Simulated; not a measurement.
**MgO, first-principles data**

MgO:
```
MgO
1.0
    3.27193     0.00000     0.00000
   -1.63597     2.83358     0.00000
    0.00000     0.00000     4.91885
Mg O
2 2
Direct
  0.33333   0.66667   0.00192
  0.66667   0.33333   0.50192
  0.33333   0.66667   0.40268
  0.66667   0.33333   0.90268
```

Space group P6_3mc (No. 186), wurtzite; conventional cell a = b = 3.2719 Å, c = 4.9188 Å, α = β = 90.00°, γ = 120.00°.

Method: plane-wave PAW LDA. Geometry: relaxed at this level of theory. Other levels are named where they apply.

**Cell and energy**

| Item | Result |
|---|---|
| Volume per atom | 11.40 Å³ |
| Density | 2.94 g/cm³ |
| Formation energy from the elements (no fitted shifts) | -2.76 eV/atom |

**Electronic structure**

| Property | Result |
|---|---|
| Band gap | 3.55 eV (direct) |
| Valence-band maximum | at Γ |
| Conduction-band minimum | at Γ |
| Electron effective mass | 0.35 mₑ (isotropic) |
| Weight of the conduction-edge state by species (Voronoi cells) | Mg 51 %, O 49 % |
| Hole effective mass | 0.37, 5.3, 5.3 mₑ (principal values) |
| Weight of the valence-edge state by species (Voronoi cells) | O 94 %, Mg 6 % |

**Mechanics**

| Property | Result |
|---|---|
| Elastic constants (relaxed ions, GPa) | C11 = 204, C12 = 114, C13 = 109, C33 = 93.4, C44 = 66.2 |
| Mechanical stability | stable (all eigenvalues of C positive) |
| Hill bulk and shear moduli | 108 and 35.2 GPa |
| Young's modulus | 95.3 GPa |
| Poisson's ratio | 0.35 |
| Debye temperature from the elastic constants | 515 K |
| Piezoelectric stress constants (proper, relaxed ions, C/m²) | e15 = e24 = -0.37, e31 = e32 = -0.78, e33 = 2.29 |

**Dielectric response**

| Quantity | Value |
|---|---|
| Electronic dielectric constant ε∞ (DFPT) | 2.98 (xx = yy), 3.09 (zz) |
| Static dielectric constant ε0 (ions relaxed, cell fixed) | 5.39 (xx = yy), 7.28 (zz) |
| Born charges (a third of the trace) | Mg +1.83, O -1.83 e |
| Largest static χ(2) component | 5.2 pm/V |

**Phonons**

| Quantity | Result |
|---|---|
| Highest zone-centre frequency (without LO–TO term) | 544 cm⁻¹ |
| Zone-centre stability | no imaginary mode at Γ |
| Dynamical stability on the path | stable (no imaginary branch) |
| Zero-point energy | 75.6 meV/atom |
| Vibrational entropy at 300 K | 14.9 J/(K·mol of atoms) |

The workflow started from a Materials Project entry (that database holds measured and hypothetical structures alike); the Crystallography Open Database copy checked does not list it. It is not the phase usual at ambient conditions (space group No. 225). The cell was relaxed with LDA under the symmetry of its start. The references are the lowest solids computed at this level, not always the standard phases (solids in place of the gases).

Potentials: the earlier of the program's two PAW sets. The files were generated under PBE; for other functionals the program regenerates the frozen cores, and for LDA and PBEsol the local potential too.
